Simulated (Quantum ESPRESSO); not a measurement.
**Electric field gradients in TiO₂**

```
CELL_PARAMETERS angstrom
      4.81270     0.00000     0.00000
      0.00000     4.87188     0.00000
     -0.86289     0.00000     4.96659
ATOMIC_POSITIONS crystal
  Ti 0.27744 0.44719 0.71315
  Ti 0.72256 0.55281 0.28685
  Ti 0.72256 0.94719 0.78685
  Ti 0.27744 0.05281 0.21315
  O  0.44536 0.74237 0.96677
  O  0.55464 0.25763 0.03323
  O  0.55464 0.24237 0.53323
  O  0.44536 0.75763 0.46677
  O  0.06384 0.32303 0.35156
  O  0.93616 0.67697 0.64844
  O  0.93616 0.82303 0.14844
  O  0.06384 0.17697 0.85156
```
The geometry is a computed Materials Project entry, not a measured one. It is TiO2 in P2₁/c; whether this form has been observed was not checked. Stability against distortions was not tested. The run has no spin polarisation.

Computed: field gradients by PBE PAW (JTH datasets; density from pw.x of a modified build of Quantum ESPRESSO, gradients reconstructed from it by a script), 22.5 Ha, k-mesh 5×5×5 through Γ.

```tsv
site	site symmetry	Vzz (a.u.)	η_Q	∣C_Q∣ (MHz)
Ti (atoms 1, 2, 3, 4)	1	0.262	0.35	18.6 (⁴⁷Ti)
O1 (atoms 5, 6, 7, 8)	1	-0.137	0.55	0.82 (¹⁷O)
O2 (atoms 9, 10, 11, 12)	1	-0.236	0.95	1.42 (¹⁷O)
```

Quadrupole moments taken as inputs (sizes, barn, from the tables of PySCF and pymatgen): ⁴⁷Ti 0.302, ¹⁷O 0.0256.

Convention: |Vzz| is the largest principal value, η_Q = (Vxx − Vyy)/Vzz, |C_Q| = |eQVzz/h|. Cores are frozen. Against all-electron runs on small test molecules, this scheme's |Vzz| missed by −2 to +6 % on O. Ti had no test against all-electron runs. Where η passes 0.9 the sign of Vzz means little. Static lattice: thermal averaging is not included.
